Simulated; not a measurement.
# FeNi: from a starting cell to a relaxed one

The start is a relaxed FeNi cell shaken by Gaussian noise of σ = 0.08 Å a coordinate. A full variable-cell relaxation at zero pressure is run with PBEsol (plane waves to 420 eV, PAW, scalar-relativistic). The first steps use a coarse 15×15×2 k-mesh.

The start:
```
CELL_PARAMETERS angstrom
      2.47460     0.00000     0.00000
     -1.23730     2.14306     0.00000
      0.00000     0.00000    16.24333
ATOMIC_POSITIONS crystal
  Fe 0.33595 0.64891 0.62680
  Fe 0.71348 0.36183 0.11047
  Fe 0.68506 0.31142 0.37222
  Fe 0.28721 0.64076 0.87926
  Ni 0.97986 0.03257 0.50261
  Ni 0.04971 0.01829 0.99768
  Ni 0.35548 0.70802 0.24924
  Ni 0.65174 0.31694 0.75401
```
Spin-polarised start, with parallel moments on Fe.

```yaml
energy_released: 0.05 eV/atom
relative_to_the_parent: It relaxes back to the parent, P6₃/mmc (No. 194)
Shortest distances (start → end): "The closest pairs of elements (up to four, under 3.6 Å), start → end: Fe–Ni 2.31 → 2.48 Å; Fe–Fe 2.47 → 2.47 Å; Ni–Ni 2.47 → 2.47 Å"
band_gap_at_the_end: zero (metallic)
optimiser_moves: 6
```

Relaxed structure:

```cif
data_Fe4Ni4
_chemical_formula_sum 'Fe4 Ni4'
_space_group_name_H-M_alt 'P63/mmc'
_space_group_IT_number 194
_space_group_name_Hall '-P 6c 2c'
_cell_length_a 2.47460
_cell_length_b 2.47460
_cell_length_c 16.24330
_cell_angle_alpha 90.000
_cell_angle_beta 90.000
_cell_angle_gamma 120.000
loop_
_atom_site_label
_atom_site_type_symbol
_atom_site_symmetry_multiplicity
_atom_site_Wyckoff_symbol
_atom_site_fract_x
_atom_site_fract_y
_atom_site_fract_z
_atom_site_occupancy
Fe1 Fe 4 f 0.33333 0.66667 0.12512 1
Ni1 Ni 2 a 0.00000 0.00000 0.00000 1
Ni2 Ni 2 d 0.66667 0.33333 0.25000 1
```

Final values are on a 21×21×3 k-mesh of the relaxed cell. Spin state reached: ferromagnetic (net 1.56 μB/atom), from parallel starting moments; other spin orders were not run from this start.

The relaxed structure here is a generated cell of FeNi: the first start was made by placing the elements on the sites of a structure type, and the end was not matched to a known phase here, so it may be hypothetical.
